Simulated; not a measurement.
Input for the program (plane-wave DFT, PAW):

```yaml
crystal:
  lattice:
    - [4.9747178066, 0.0, 0.0]
    - [0.0, 4.9747178066, 0.0]
    - [0.0, 0.0, 4.2959019485]
  atoms:
    - { symbol: "Y", position: [0.0, 0.0, 0.5] }
    - { symbol: Mg, position: [0.0, 0.5, 0.0] }
    - { symbol: Mg, position: [0.5, 0.0, 0.0] }
    - { symbol: Mg, position: [0.5, 0.5, 0.5] }
basis:
  ecutwfc: 500
kpoints:
  mp_grid: { grid: [10, 10, 10] }
hamiltonian:
  xc: r2scan
scf:
  occupations: { method: gaussian, width: 0.1 }
output:
  forces: true
  stress: true
  eigenvalues: true
  populations: true
```

It can be run as
```bash
dft run input.yaml --threads 1 --pin off --backend cpu --events-out ev --progress --plain --runs-dir out  # memory cap (--max-ram) not shown
```

Level of theory: DFT r2SCAN, scalar-relativistic, plane waves, PAW.

Part of what the program printed, abridged (iterations and final results):

```
SCF iter   1: F=—  HF=-9639.175743 eV  |F-HF|=—  |Δ(HF+E_count)|=         —  Δρ=7.42e-3  dr2=7.69e-2  dr2_τ=2.76e-3  ethr=1.77e-3  ⟨swp⟩=5.5  Hψ=11744  notcnv=0
SCF iter   2: F=—  HF=-9639.199922 eV  |F-HF|=—  |Δ(HF+E_count)|=   2.42e-2  Δρ=3.79e-3  dr2=2.87e-2  dr2_τ=4.69e-4  ethr=1.87e-4  ⟨swp⟩=3.0  Hψ=7251  notcnv=0  defer=37
SCF iter   3: F=—  HF=-9639.196879 eV  |F-HF|=—  |Δ(HF+E_count)|=   3.04e-3  Δρ=1.01e-3  dr2=2.10e-3  dr2_τ=9.61e-5  ethr=7.00e-5  ⟨swp⟩=2.1  Hψ=4170  notcnv=0  defer=37
SCF iter   4: F=—  HF=-9639.197338 eV  |F-HF|=—  |Δ(HF+E_count)|=   4.59e-4  Δρ=2.89e-4  dr2=1.53e-4  dr2_τ=4.11e-6  ethr=5.13e-6  ⟨swp⟩=2.0  Hψ=4038  notcnv=0  defer=37
SCF iter   5: F=—  HF=-9639.197420 eV  |F-HF|=—  |Δ(HF+E_count)|=   8.23e-5  Δρ=8.38e-5  dr2=1.19e-5  dr2_τ=1.38e-7  ethr=3.73e-7  ⟨swp⟩=2.0  Hψ=3733  notcnv=0  defer=37
SCF iter   6: F=—  HF=-9639.197434 eV  |F-HF|=—  |Δ(HF+E_count)|=   1.40e-5  Δρ=2.98e-5  dr2=1.73e-6  dr2_τ=5.49e-8  ethr=2.91e-8  ⟨swp⟩=2.0  Hψ=3715  notcnv=0  defer=37
SCF iter   7: F=—  HF=-9639.197436 eV  |F-HF|=—  |Δ(HF+E_count)|=   1.93e-6  Δρ=1.09e-5  dr2=1.74e-7  dr2_τ=1.68e-9  ethr=4.23e-9  ⟨swp⟩=2.5  Hψ=4794  notcnv=0  defer=37
SCF iter   8: F=-9639.197436 eV  HF=-9639.197436 eV  |F-HF|=2.22e-9  |Δ(HF+E_count)|=   1.17e-7  Δρ=2.78e-6  dr2=8.87e-9  dr2_τ=4.73e-10  ethr=2.44e-10  ⟨swp⟩=6.3  Hψ=12519  notcnv=0
SCF 1 converged in 8 iterations: F = -9639.197436 eV  dr2 = 8.87e-9
SCF converged after 8 iterations
Free energy (F): -9639.197436 eV
Harris-Foulkes:  -9639.197436 eV  (|F-HF|=2.22e-9)
Internal energy: -9639.177417 eV  (E = F + TS)
E sigma→0 (E₀):  -9639.187427 eV
Entropy (-TS):   -0.020019 eV (-5.005 meV/atom)
Fermi energy:    6.158514 eV
--- Per-component energies (eV) ---
  E_band       = -1253.589390
  E_kinetic    = 525.018702
  E_local      = -5568.167494  (includes V_loc(G=0)·N_el)
  E_nonlocal   = 337.278629
  E_hartree    = 1973.707834
  E_xc         = -245.630875
  E_vxc        = -334.761295  (∫ρ·V_xc dr)
  E_paw        = -3730.532860  (= ΣΔE_a)
  E_vpaw       = -179.913020  (= ΣTr[D̂ρ^β])
  E_aug_tail   = -0.000001  (compensation charges beyond the density's cutoff)
  E_vtau       = 19.540159  (kinetic-family band-sum trace: ∫τ·v_τ [+ j·A + Jᵃ·Aᵃ] dr)
  E_ewald      = -2930.618776
  E_core_change = -0.232578  (= ΣΔE_core)
  E_smearing   = -0.020019  (= −TS)
--- Forces (eV/Å), atoms counted from 1 ---
  atom   1  Y      0.00000000     0.00000000     0.00000000
  atom   2  Mg     0.00000000     0.00000000     0.00000000
  atom   3  Mg     0.00000000     0.00000000     0.00000000
  atom   4  Mg     0.00000000     0.00000000     0.00000000
--- Stress (GPa, compression-positive) ---
       -1.933522       0.000000       0.000000
        0.000000      -1.933522       0.000000
        0.000000       0.000000      -1.426194
  P = ⅓ Tr σ = -1.7644 GPa (-17.644 kbar)
--- Band table (eV; the first three rows and the last of 126) ---
  k-point 0: bands = ["-72.4880", "-72.2969", "-72.2964", "-38.2398", "-37.6106", "-37.5725", "-37.5725", "-37.3997", "-37.3989", "-37.3984", "-37.3984", "-37.3865", "-37.3865", "-17.5825", "-17.5825", "-17.4955", "-0.0616", "4.9670", "5.6255", "6.1351", "6.1351", "7.8673", "8.1000", "8.4864", "8.4864"]
  k-point 1: bands = ["-72.4880", "-72.2969", "-72.2964", "-38.2397", "-37.6106", "-37.5724", "-37.5724", "-37.3997", "-37.3989", "-37.3984", "-37.3984", "-37.3865", "-37.3865", "-17.5820", "-17.5820", "-17.5010", "0.0334", "5.0308", "5.5354", "6.1287", "6.1287", "7.4356", "7.9064", "8.4314", "8.4314"]
  k-point 2: bands = ["-72.4880", "-72.2969", "-72.2964", "-38.2394", "-37.6106", "-37.5724", "-37.5724", "-37.3996", "-37.3990", "-37.3985", "-37.3985", "-37.3865", "-37.3865", "-17.5808", "-17.5808", "-17.5152", "0.3153", "4.9976", "5.2133", "6.1016", "6.1016", "7.1952", "8.0141", "8.3491", "8.3491"]
  k-point 125: bands = ["-72.4880", "-72.2967", "-72.2967", "-38.2372", "-37.6112", "-37.5725", "-37.5725", "-37.4007", "-37.3996", "-37.3996", "-37.3949", "-37.3903", "-37.3839", "-17.5871", "-17.5871", "-17.5485", "4.1881", "4.1881", "4.3926", "4.8070", "5.3984", "5.3984", "5.7242", "7.4589", "8.9638"]
--- Löwdin populations: 4 sites ---
  site symbol q [e]
     0      Y     11.9198
     1     Mg      9.2001
     2     Mg      9.2001
     3     Mg      9.2205
  spilling = 0.035599 (of n_electrons = 41.000000)
```

The calculation finished and met its thresholds.

Time and hardware: the r2SCAN single point behind this (4 atoms in its input) took 19 s (wall time) on one thread (processor not recorded). The program was a development build.
